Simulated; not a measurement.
A Si vacancy in zincblende SiC, 63 atoms, charge −1

Level of theory: DFT, PBEsol, PAW, plane waves.

Input:

```yaml
crystal:
  lattice:
    - [8.713706, 0.000000, 0.000000]
    - [0.000000, 8.713706, 0.000000]
    - [0.000000, 0.000000, 8.713706]
  atoms:
    - { symbol: Si, position: [0.000781, 0.999485, 0.001101] }
    - { symbol: Si, position: [0.999559, 0.002942, 0.497950] }
    - { symbol: Si, position: [0.002252, 0.495310, 0.000372] }
    - { symbol: Si, position: [0.002254, 0.505453, 0.499800] }
    - { symbol: Si, position: [0.498024, 0.998414, 0.999875] }
    - { symbol: Si, position: [0.496498, 0.002894, 0.500732] }
    - { symbol: Si, position: [0.501177, 0.500913, 0.001315] }
    - { symbol: Si, position: [0.248804, 0.250667, 0.001224] }
    - { symbol: Si, position: [0.250384, 0.250124, 0.503818] }
    - { symbol: Si, position: [0.251329, 0.748956, 0.998303] }
    - { symbol: Si, position: [0.253570, 0.750347, 0.501401] }
    - { symbol: Si, position: [0.749894, 0.255774, 0.995201] }
    - { symbol: Si, position: [0.752622, 0.252911, 0.498492] }
    - { symbol: Si, position: [0.750016, 0.750108, 0.001697] }
    - { symbol: Si, position: [0.744980, 0.749491, 0.500089] }
    - { symbol: Si, position: [0.247064, 0.002554, 0.249234] }
    - { symbol: Si, position: [0.249948, 0.000854, 0.750417] }
    - { symbol: Si, position: [0.249853, 0.497369, 0.249251] }
    - { symbol: Si, position: [0.249662, 0.504111, 0.749266] }
    - { symbol: Si, position: [0.749623, 0.999318, 0.247802] }
    - { symbol: Si, position: [0.749869, 0.998400, 0.752507] }
    - { symbol: Si, position: [0.751504, 0.498749, 0.249700] }
    - { symbol: Si, position: [0.750990, 0.500594, 0.752601] }
    - { symbol: Si, position: [0.000183, 0.250839, 0.246531] }
    - { symbol: Si, position: [0.000427, 0.247028, 0.747076] }
    - { symbol: Si, position: [0.004090, 0.751074, 0.252422] }
    - { symbol: Si, position: [0.000984, 0.750603, 0.752112] }
    - { symbol: Si, position: [0.498612, 0.247519, 0.247508] }
    - { symbol: Si, position: [0.502544, 0.249016, 0.750367] }
    - { symbol: Si, position: [0.501040, 0.747106, 0.246367] }
    - { symbol: Si, position: [0.499265, 0.745354, 0.751134] }
    - { symbol: C, position: [0.120862, 0.123087, 0.127217] }
    - { symbol: C, position: [0.127548, 0.123811, 0.625848] }
    - { symbol: C, position: [0.123140, 0.627182, 0.125018] }
    - { symbol: C, position: [0.122384, 0.621211, 0.627034] }
    - { symbol: C, position: [0.623920, 0.125940, 0.122092] }
    - { symbol: C, position: [0.623985, 0.124626, 0.624650] }
    - { symbol: C, position: [0.622940, 0.622772, 0.123962] }
    - { symbol: C, position: [0.627596, 0.626673, 0.624589], spin: 0.25 }
    - { symbol: C, position: [0.376390, 0.376305, 0.126872] }
    - { symbol: C, position: [0.379465, 0.372959, 0.628009], spin: 0.25 }
    - { symbol: C, position: [0.372840, 0.873628, 0.125744] }
    - { symbol: C, position: [0.375012, 0.875013, 0.624457] }
    - { symbol: C, position: [0.874758, 0.376267, 0.124480] }
    - { symbol: C, position: [0.871029, 0.374668, 0.628039] }
    - { symbol: C, position: [0.873636, 0.873862, 0.123889] }
    - { symbol: C, position: [0.875150, 0.875010, 0.625488] }
    - { symbol: C, position: [0.375944, 0.130238, 0.377915] }
    - { symbol: C, position: [0.372988, 0.123280, 0.873399] }
    - { symbol: C, position: [0.376481, 0.630263, 0.373107], spin: 0.25 }
    - { symbol: C, position: [0.373651, 0.623592, 0.875574] }
    - { symbol: C, position: [0.872868, 0.128114, 0.375413] }
    - { symbol: C, position: [0.875044, 0.127129, 0.877718] }
    - { symbol: C, position: [0.871849, 0.625768, 0.377898] }
    - { symbol: C, position: [0.874996, 0.623979, 0.877815] }
    - { symbol: C, position: [0.124757, 0.375187, 0.377398] }
    - { symbol: C, position: [0.126796, 0.374147, 0.873539] }
    - { symbol: C, position: [0.124976, 0.873415, 0.376184] }
    - { symbol: C, position: [0.122339, 0.875289, 0.872585] }
    - { symbol: C, position: [0.624291, 0.377189, 0.373945], spin: 0.25 }
    - { symbol: C, position: [0.625305, 0.373109, 0.875481] }
    - { symbol: C, position: [0.627267, 0.873251, 0.373760] }
    - { symbol: C, position: [0.624379, 0.874032, 0.872883] }
  symmetry: { detect: false }
kpoints:
  mp_grid: { grid: [1, 1, 1], shift: [0.25, 0.25, 0.25] }
hamiltonian:
  xc: pbesol
total_charge: -1
magnetization:
  spin_polarized: true
scf:
  occupations: { method: fermi_dirac, width: 0.01 }
relax:
  f_tol: 0.03
  max_steps: 80
  escape_saddle: false
  adjacent_minimum: "off"
output:
  forces: true
  eigenvalues: true
  populations: true
  charged_corrections: { epsilon: 9.7 }
```

Command:

```sh
dft run in.yaml --threads 4 --pin off --max-ram 42750MiB --runs-dir r --events-out ev --progress --plain --backend cuda --devices 0, --max-vram 37GiB
```

The program printed, less machine lines and repeats, with […] for rows cut from tables:

```
Pseudopotentials: kind: paw
Functional definition: PBEsol
  exchange = pbesol_x
  correlation = pbesol_c
Crystal: 63 atoms, lattice volume = 661.620 Å³
Basis set: ecut = 420 eV, 13037 PW (Γ), exchange–correlation on 120×120×120 points (8 copies of the dense FFT grid, shifted against one another)
Bands: 190, of which v1, the nominal top of the filled ones, is band 127 counted from 1 (126 counted from 0)
Symmetry: 1 space group operations
k-points: 1
Non-local potential: Si, projectors of the file, l = 0: 2, l = 1: 2, l = 2: 2
Non-local potential: C, projectors of the file, l = 0: 2, l = 1: 2, l = 2: 1
[…]
Initial density: superposition of atomic densities (chi_scale 0.1, normalization cell)
Starting moments: Σ|m| = 1 μB on 4 of 63 sites
Initial wavefunctions: pseudopotential atomic-orbital guess
Functional: x = pbesol(κ = 0.804, μ = 0.12345679012345678), c = pbesol(β = 0.046)
SCF iter   1: F=—  HF=-27207.815663 eV  |F-HF|=—  |Δ(HF+E_count)|=         —  Δρ=7.16e-2 (↑7.13e-2 ↓7.16e-2)  dr2=1.65e2  dr2_m=1.27e-1  M=1.015 μB ∫|m|=1.120 μB  β_m=0.30  ethr=3.10e-3  ⟨swp⟩=6.0  Hψ=1682  notcnv=0  defer=48
[…]
spin=Collinear: Resta preconditioning applied to the charge; magnetization (m = ρ↑ − ρ↓) channel mixes plain (no charge-response kernel on spin).
SCF iter   2: F=—  HF=-27173.289071 eV  |F-HF|=—  |Δ(HF+E_count)|=    3.45e1  Δρ=4.21e-2 (↑4.21e-2 ↓4.18e-2)  dr2=5.85e1  dr2_m=8.52e-2  M=1.000 μB ∫|m|=1.161 μB  β_m=0.30  ethr=3.10e-3  ⟨swp⟩=3.0  Hψ=715  notcnv=0  defer=112
[…]
Mixer restart at iter 9: flushing history
spin-set hold released at iteration 9 (site moments contracting): the magnetisation degrees of freedom join the quasi-Newton model from the next iteration; the mixer history was flushed
[…]
SCF 1 converged in 13 iterations: F = -27157.995466 eV  dr2 = 7.85e-6
[…]
relax step   1: F+E_penalty+E_count = -27157.99546640 eV  Δ(F+E_penalty+E_count) = +0.000e0 eV  max|allowed force component| = 1.840e0 eV/Å  Δτ_max = 0.0000 Å  (13 SCF iters, dr2 threshold 2.25e-5 eV, accepted)
Initial density: handed on by an earlier stage of this run
Starting moments: Σ|m| = 1 μB on 4 of 63 sites; this step starts from the density that it was given
Initial wavefunctions: those handed on with the density
[…]
spin=Collinear: Resta preconditioning applied to the charge; magnetization (m = ρ↑ − ρ↓) channel mixes plain (no charge-response kernel on spin).
[…]
relax step   2: F+E_penalty+E_count = -27159.01575486 eV  Δ(F+E_penalty+E_count) = -1.020e0 eV  max|allowed force component| = 1.001e0 eV/Å  Δτ_max = 0.0977 Å  (6 SCF iters, dr2 threshold 1.00e-4 eV, accepted)
[…]
spin=Collinear: Resta preconditioning applied to the charge; magnetization (m = ρ↑ − ρ↓) channel mixes plain (no charge-response kernel on spin).
[…]
SCF 3 converged in 6 iterations: F = -27159.336570 eV  dr2 = 1.73e-6
[…]
relax step   3: F+E_penalty+E_count = -27159.33657013 eV  Δ(F+E_penalty+E_count) = -3.208e-1 eV  max|allowed force component| = 1.095e-1 eV/Å  Δτ_max = 0.0790 Å  (6 SCF iters, dr2 threshold 6.26e-5 eV, accepted)
[…]
preconditioner: auto → Resta (q_TF=auto, 2.324 Å⁻¹)  ε∞=4.8  [insulator: Δε(μ)=0.494 eV  Ē_g=11.786 eV  σ=0.010 eV  W_gap=1.00  n_scr=146 (ndim 8)  ℏωp=23.0 eV  f_vac=0.000  D(μ)=0.00/eV (n_scr^D=0)  ε∞_Penn≈4.8]
spin=Collinear: Resta preconditioning applied to the charge; magnetization (m = ρ↑ − ρ↓) channel mixes plain (no charge-response kernel on spin).
[…]
SCF 4 converged in 7 iterations: F = -27159.338605 eV  dr2 = 6.31e-9
relax step   4: F+E_penalty+E_count = -27159.33860538 eV  Δ(F+E_penalty+E_count) = -2.035e-3 eV  max|allowed force component| = 7.199e-2 eV/Å  Δτ_max = 0.0208 Å  (7 SCF iters, accepted)
[…]
preconditioner: auto → Resta (q_TF=auto, 2.324 Å⁻¹)  ε∞=4.8  [insulator: Δε(μ)=0.498 eV  Ē_g=11.788 eV  σ=0.010 eV  W_gap=1.00  n_scr=146 (ndim 8)  ℏωp=23.0 eV  f_vac=0.000  D(μ)=0.00/eV (n_scr^D=0)  ε∞_Penn≈4.8]
spin=Collinear: Resta preconditioning applied to the charge; magnetization (m = ρ↑ − ρ↓) channel mixes plain (no charge-response kernel on spin).
[…]
SCF iter   5: F=—  HF=-27159.340981 eV  |F-HF|=—  |Δ(HF+E_count)|=   2.61e-7  Δρ=2.37e-6 (↑1.67e-6 ↓2.37e-6)  dr2=1.11e-7  dr2_m=7.83e-9  M=3.000 μB ∫|m|=3.172 μB  β_m=0.80  ethr=7.67e-10  ⟨swp⟩=2.0  Hψ=480  notcnv=0  defer=115
SCF iter   6: F=-27159.340981 eV  HF=-27159.340981 eV  |F-HF|=1.05e-8  |Δ(HF+E_count)|=   4.67e-9  Δρ=8.69e-7 (↑8.69e-7 ↓8.53e-7)  dr2=1.97e-8  dr2_m=9.38e-10  M=3.000 μB ∫|m|=3.172 μB  ethr=3.95e-11  ⟨swp⟩=11.0  Hψ=1675  notcnv=0
SCF 5 converged in 6 iterations: F = -27159.340981 eV  dr2 = 1.97e-8
relax step   5: F+E_penalty+E_count = -27159.34098058 eV  Δ(F+E_penalty+E_count) = -2.375e-3 eV  max|allowed force component| = 2.992e-3 eV/Å  Δτ_max = 0.0064 Å  (6 SCF iters, accepted)
SCF converged after 6 iterations
Magnetization: 3.0000 μB (128.0000 up, 125.0000 down)
Absolute magnetization: 3.1763 μB (∫|ρ↑−ρ↓|, with the PAW one-centre terms)
Spin contamination: 0.0134 ħ² per cell (⟨S²⟩ above its minimum at these occupations)
Per-site moments (μB) at R_I (Å): [(0.00011965655686171536, 0.7775487761128587), (0.0073330990172481725, 0.7750186522673416), (0.007334531857966123, 0.7750340900610835), (0.00022274289037687767, 0.7773831046608053), (0.007333675197242671, 0.7750365041949012), (0.00022273550902510551, 0.7773909728102871), (0.00022274734266800584, 0.7773868801270907), (-0.0006613525834890721, 0.7777438952604167), (0
Free energy (F): -27159.340981 eV
Harris-Foulkes:  -27159.340981 eV  (|F-HF|=1.05e-8)
Internal energy: -27159.340981 eV  (E = F + TS)
E sigma→0 (E₀):  -27159.340981 eV
Fermi energy:    9.868604 eV
--- Per-component energies (eV) ---
  E_band       = 815.231608
  E_kinetic    = 4293.229587
  E_local      = -3522.446194  (includes V_loc(G=0)·N_el)
  E_nonlocal   = 1645.888506
  E_hartree    = 1072.812346
  E_xc         = -3297.971074
  E_vxc        = -3451.710496  (∫ρ·V_xc dr)
  E_paw        = -18520.349084  (= ΣΔE_a)
  E_vpaw       = -295.354775  (= ΣTr[D̂ρ^β])
  E_aug_tail   = 0.000366  (compensation charges beyond the density's cutoff)
  E_ewald      = -8832.159030
  E_core_change = 1.653597  (= ΣΔE_core)
  E_smearing   = -0.000000  (= −TS)
  E_closure    = 0.000000  (closes the sum)
  E_deformation_potential = -17.706608  (in the stress; not in F)
  Σ components = -27159.340981   (vs F -27159.340981, Δ=0.00e0)
--- Forces (eV/Å), atoms counted from 1 ---
  atom   1  Si     0.00020564     0.00113220     0.00077064
  atom   2  Si     0.00013798     0.00018245     0.00141311
  atom   3  Si    -0.00010345     0.00239359    -0.00000602
  atom   4  Si    -0.00051518    -0.00119991     0.00133235
  atom   5  Si     0.00105070     0.00009622    -0.00104947
  atom   6  Si    -0.00023028     0.00005360     0.00037296
  atom   7  Si    -0.00037627    -0.00065330     0.00028473
  atom   8  Si    -0.00126315    -0.00155102     0.00011656
  atom   9  Si    -0.00136697    -0.00081796     0.00236694
  atom  10  Si    -0.00210992     0.00160901     0.00113845
  atom  11  Si    -0.00293350     0.00044270    -0.00119096
  atom  12  Si     0.00145534    -0.00186859     0.00201589
  atom  13  Si    -0.00005846    -0.00209177    -0.00119029
  atom  14  Si     0.00129790     0.00133948    -0.00092409
  atom  15  Si    -0.00067529    -0.00214693     0.00275744
  atom  16  Si    -0.00156834    -0.00060031    -0.00138883
  atom  17  Si    -0.00197078     0.00212485     0.00076867
  atom  18  Si    -0.00012187     0.00293146    -0.00120822
  atom  19  Si    -0.00122487    -0.00206584     0.00068141
  atom  20  Si     0.00207919     0.00189624    -0.00160817
  atom  21  Si     0.00086428    -0.00089382     0.00151970
  atom  22  Si     0.00050044    -0.00146161    -0.00299184
  atom  23  Si    -0.00135367     0.00178484    -0.00140365
  atom  24  Si    -0.00071363    -0.00162300    -0.00159394
  atom  25  Si     0.00128804    -0.00126158     0.00180272
  atom  26  Si     0.00099361     0.00180447    -0.00206940
  atom  27  Si    -0.00133056     0.00079301     0.00151966
  atom  28  Si     0.00196469    -0.00039854    -0.00097748
  atom  29  Si    -0.00188376    -0.00168838     0.00144811
[…]
  atom  36  C      0.00077951     0.00049294     0.00039268
  atom  37  C     -0.00040097     0.00067805    -0.00002306
  atom  38  C     -0.00074336    -0.00079017     0.00038417
  atom  39  C      0.00077646     0.00164195     0.00011460
  atom  40  C      0.00023919    -0.00030651    -0.00019773
  atom  41  C     -0.00063292    -0.00048153     0.00027318
  atom  42  C     -0.00068570    -0.00183717     0.00092060
  atom  43  C      0.00169474     0.00116269    -0.00032384
  atom  44  C     -0.00128745    -0.00133247     0.00139728
  atom  45  C      0.00181522     0.00109932    -0.00006626
  atom  46  C     -0.00024603     0.00039726     0.00050088
  atom  47  C      0.00000851    -0.00002844     0.00035899
  atom  48  C      0.00026369    -0.00117491     0.00021719
  atom  49  C     -0.00079463     0.00134223    -0.00167570
  atom  50  C     -0.00091466    -0.00040221    -0.00065887
  atom  51  C      0.00161923     0.00011631     0.00016859
  atom  52  C     -0.00005401     0.00099689    -0.00106257
  atom  53  C     -0.00109728     0.00031563    -0.00046704
  atom  54  C      0.00037542     0.00037090     0.00128745
  atom  55  C      0.00095485     0.00057944     0.00001860
  atom  56  C      0.00000291     0.00017962     0.00080628
  atom  57  C      0.00063421    -0.00153510    -0.00113982
  atom  58  C      0.00144399    -0.00122195    -0.00226224
  atom  59  C      0.00080543    -0.00063883    -0.00033403
  atom  60  C     -0.00005977    -0.00022709    -0.00028322
  atom  61  C      0.00033827     0.00163938     0.00015625
  atom  62  C     -0.00077129     0.00056618     0.00125468
  atom  63  C      0.00071771     0.00024102     0.00109502
  max |Σ_I F_I| component: 5.56e-5 eV/Å
--- Charged-cell corrections in eV (Makov–Payne, q = -1.000 e, ε = 9.700) ---
  F (periodic)     = -27159.340981  (uncorrected; the corrections below are reported, never added to it)
  E_corr1          = +0.241686  (monopole, q²α_M/2εL)
  F Makov-Payne    = -27159.099294  (F + E_corr1; no measured alignment; for a localised charge, not one spread in a band: unchecked)
--- Band table (eV) ---
  k-point 0 ↑: bands = ["-6.0344", "-5.2716", "-5.2716", "-5.1362", "-4.5045", "-4.5045", "-4.3341", "-3.7564", "-3.7391", "-3.7391", "-3.5800", "-3.1070", "-3.1069", "-3.0876", "-3.0186", "-3.0186", "-2.8778", "-2.6447", "-2.6446", "-2.4615", "-2.0848", "-2.0848", "-1.8542", "-1.7549", "-1.7549", "-1.6745", "-1.5317", "-1.5317", "-1.5311", "-1.3756", "-1.3756", "-1.1484", "0.9860", "0.9860", "1.0 …
  k-point 0 ↓: bands = ["-5.9971", "-5.2356", "-5.2355", "-5.0874", "-4.4680", "-4.4679", "-4.2575", "-3.7026", "-3.7026", "-3.6915", "-3.5171", "-3.0743", "-3.0743", "-3.0615", "-2.9625", "-2.9625", "-2.8414", "-2.5771", "-2.5770", "-2.3113", "-2.0432", "-2.0432", "-1.7348", "-1.7117", "-1.7117", "-1.5064", "-1.5063", "-1.4992", "-1.4782", "-1.1441", "-1.1440", "-0.8583", "1.0215", "1.0215", "1.0 …
--- Relaxed structure (5 steps of the walk, 5 accepted, 0 SCFs on fresh bases) ---
  F+E_penalty+E_count = -27159.34098058 eV   max|allowed force component| = 2.992e-3 eV/Å
  atoms:
    - { symbol: Si, position: [-0.00023588333342185568, 0.9999609450318908, 5.109921525605642e-6] }
    - { symbol: Si, position: [0.9995574551419414, -0.00023419111516879631, 0.5003642040385874] }
    - { symbol: Si, position: [-0.00043946352635585193, 0.5003209889145603, -0.00019844659040544048] }
    - { symbol: Si, position: [-3.8793909397653806e-5, 0.49994967815291413, 0.4999739951210383] }
    - { symbol: Si, position: [0.5001228193801455, 0.9997640564802638, 0.9998080684479348] }
    - { symbol: Si, position: [0.4997383497232116, 0.00016548155883827764, 0.49997979168590245] }
    - { symbol: Si, position: [0.4997409687609703, 0.49994733126291324, 0.00020431360206223448] }
    - { symbol: Si, position: [0.2500445444182322, 0.2502499144757321, -0.0002901530422414906] }
    - { symbol: Si, position: [0.2509491118451434, 0.25115503315664084, 0.5001691577929407] }
    - { symbol: Si, position: [0.2495942833115125, 0.7497181150830075, 1.0005389687444963] }
    - { symbol: Si, position: [0.25127482742980406, 0.7485097916023441, 0.5005980628773505] }
    - { symbol: Si, position: [0.7495139837543573, 0.24979595060118356, 1.0005292195532012] }
    - { symbol: Si, position: [0.7483093340703435, 0.25147407439698727, 0.5005914889000163] }
    - { symbol: Si, position: [0.749507412603995, 0.7497114940040385, -0.000697996352764639] }
    - { symbol: Si, position: [0.7489913383321264, 0.7492029762223736, 0.49867652720643796] }
    - { symbol: Si, position: [0.25004253245724506, -0.00031977352445903873, 0.25029243577255267] }
    - { symbol: Si, position: [0.24959404744356353, 0.0004891353964066255, 0.7497606663387338] }
    - { symbol: Si, position: [0.2509442672052082, 0.5001285077327572, 0.25119077451421434] }
    - { symbol: Si, position: [0.2512651150252022, 0.5005628932814989, 0.748547675667449] }
    - { symbol: Si, position: [0.7495103032654032, 1.0004911649853507, 0.24983056699711523] }
    - { symbol: Si, position: [0.7495108218072275, 0.9992672759919019, 0.7497490113788119] }
    - { symbol: Si, position: [0.7483067605838546, 0.5005598912705032, 0.2515159488311424] }
    - { symbol: Si, position: [0.748995337308817, 0.4986349682909159, 0.7492399536321541] }
    - { symbol: Si, position: [-0.0005307859823113875, 0.250247660351836, 0.2502849716002643] }
    - { symbol: Si, position: [0.000293556735150173, 0.24979583651316717, 0.7497498196688083] }
    - { symbol: Si, position: [0.0002952232504827883, 0.7497166359639105, 0.24983845098194352] }
    - { symbol: Si, position: [-0.0009410206394365827, 0.7497141824288186, 0.749750868357632] }
    - { symbol: Si, position: [0.49992717061208847, 0.2511519941367256, 0.2511873627963158] }
    - { symbol: Si, position: [0.5003533819280581, 0.2514712920197741, 0.7485414392006374] }
    - { symbol: Si, position: [0.5003528460705233, 0.7485153893502521, 0.25151485253972433] }
    - { symbol: Si, position: [0.49843693877484074, 0.7491943704795875, 0.7492404641289333] }
    - { symbol: C, position: [0.12499256229202542, 0.1251954068794602, 0.12523527015731453] }
    - { symbol: C, position: [0.1242013832365105, 0.12440149107503617, 0.6247215964837092] }
    - { symbol: C, position: [0.12419827326277871, 0.6246851876835889, 0.1244410971103443] }
    - { symbol: C, position: [0.12463373272814542, 0.6255608562244909, 0.6255989647374344] }
    - { symbol: C, position: [0.6244786485844154, 0.12440369731064214, 0.12444180261044406] }
    - { symbol: C, position: [0.6253567865162044, 0.12484303804251788, 0.6255924165084221] }
    - { symbol: C, position: [0.6253563675709625, 0.625564615237131, 0.12488489274892975] }
    - { symbol: C, position: [0.6360341966812835, 0.6362314946134321, 0.6362786501757415] }
    - { symbol: C, position: [0.37482280138425716, 0.3750309034871184, 0.12497242391944731] }
    - { symbol: C, position: [0.3656399766734387, 0.36584945524856594, 0.6348695094473658] }
    - { symbol: C, position: [0.3751381384252547, 0.8757424492041267, 0.12455931393883128] }
    - { symbol: C, position: [0.37455948256139443, 0.8757674487392872, 0.6254908086043401] }
    - { symbol: C, position: [0.8755308095448687, 0.375346592793528, 0.12455134660737953] }
    - { symbol: C, position: [0.8755641162722532, 0.37476367593880905, 0.6254839833966762] }
    - { symbol: C, position: [0.8748852322516477, 0.8750829014352365, 0.12493797724117606] }
    - { symbol: C, position: [0.8750585141676028, 0.875265345478572, 0.6248263726105505] }
    - { symbol: C, position: [0.3748239510498384, 0.12494264686539458, 0.37506666842791025] }
    - { symbol: C, position: [0.3751412042327826, 0.1245122353680547, 0.8757760784022651] }
    - { symbol: C, position: [0.3656415483214543, 0.6348335190167346, 0.36588284942135135] }
    - { symbol: C, position: [0.37455575342813135, 0.6254502812685316, 0.8758145692987648] }
    - { symbol: C, position: [0.8755253982834535, 0.12451331629386672, 0.37538008764266045] }
    - { symbol: C, position: [0.8748917550075863, 0.12490000914921992, 0.8751269443127853] }
    - { symbol: C, position: [0.8755676113210654, 0.6254517466696965, 0.3748005873303232] }
    - { symbol: C, position: [0.875055109107422, 0.624785154147833, 0.8753021341951316] }
    - { symbol: C, position: [0.12472757209847084, 0.3750271018972182, 0.3750620528021826] }
    - { symbol: C, position: [0.12431316860280459, 0.37534767543103015, 0.8757707846251511] }
    - { symbol: C, position: [0.12431072704017176, 0.8757370826770889, 0.37539295971892905] }
    - { symbol: C, position: [0.12469444963634885, 0.875086504618935, 0.8751291130096662] }
    - { symbol: C, position: [0.6346309040524887, 0.36584168052206084, 0.3658780625698134] }
    - { symbol: C, position: [0.6252412258818132, 0.3747584114914284, 0.875811461027272] }
    - { symbol: C, position: [0.6252469358530995, 0.8757738372140269, 0.3748008079340754] }
    - { symbol: C, position: [0.6245828800815022, 0.8752641734798713, 0.8752978386710967] }
--- Löwdin populations: 63 sites ---
  site symbol       q [e]    m [muB]
     0     Si      2.9754     0.0001
     1     Si      2.9765     0.0135
[…]
    61      C      4.9704     0.0065
    62      C      4.9681     0.0387
  spilling = 0.010064 (of n_electrons = 253.000000)
```

Total energies depend on the potentials used, so only differences within one code and one set of settings carry meaning.

Time: 4.7 s of wall time on one NVIDIA H100 with 4 processor threads, on a host shared with other runs; peak host memory 1.3 GiB.
